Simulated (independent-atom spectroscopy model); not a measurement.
Angle-resolved photoemission from 1.5 nm Fe on InP

Simulated: angle-resolved photoelectron peak ratio of a uniform film on a substrate, with effective attenuation lengths from TPP-2M inelastic mean free paths (nominal band gaps) corrected for elastic scattering by the single-scattering albedo, Dirac-Hartree-Slater cross sections, magic-angle geometry in the dipole approximation. Angles are from the surface normal. Film Fe (7.74 g/cm³) on InP (4.81 g/cm³), photon energy 1486.7 eV, peaks Fe 2p3/2 (film) and In 3d5/2 (substrate).

Attenuation lengths: 1.05 nm for the film peak in the film, 1.35 nm for the substrate peak in the film and 1.98 nm in the substrate.

The ratio is R = R∞·[1 − exp(−d/(L_f cos θ))]/exp(−d/(L_s cos θ)), with L_f and L_s the first two lengths and R∞ = 1.786 the ratio of the bulk signals, which holds the third.

```
emission angle (°)  film/substrate ratio
                 0                  4.14
                10                  4.24
                20                  4.57
                30                  5.23
                40                  6.47
                45                  7.49
                50                  9.02
                55                  11.4
```
